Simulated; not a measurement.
Values for one crystal, relaxed and computed with plane-wave PAW r²SCAN; other levels are named.

```yaml
volume_per_atom: 28.99 Å³
electronic_character: metallic (no gap)
Formation energy from the elements (no fitted shifts): -0.52 eV/atom
Density of states at the Fermi level: 1.4 states/eV per atom (mean over ±0.08 eV)
```

### Question
Pick the material that matches.
A. CaAu2, Imma (Ca on 4e, Au on 8h)
B. Ce3Sn, Cu3Au type
C. MgInCu4, F-43m (Mg on 4a, In on 4c, Cu on 16e)
D. ScAl3, Cu3Au type

### Answer
B, Ce3Sn, Cu3Au type

Space group Pm-3m (Cu3Au type). The workflow started from an entry of the Crystallography Open Database (COD). Its standing as an ambient phase is unchecked. Symmetry was held in the r²SCAN relaxation; its stability against distortions is not shown here. Spin order of the final state: ferromagnetic, the only order run, not a proven ground state. The 4f shell is in the valence, and the state reached may lie above the lowest one. Other orbital occupations within this spin state were not tried. No Hubbard U is applied. The references are the lowest solids computed at this level, not always the standard phases: here diamond-type Sn and fcc Ce. The Ce reference was run without spin polarisation, so the formation energy also depends on that choice. Scalar-relativistic: spin–orbit coupling is off unless named, which matters more the heavier the elements.

Potentials: the later of the program's two PAW sets.
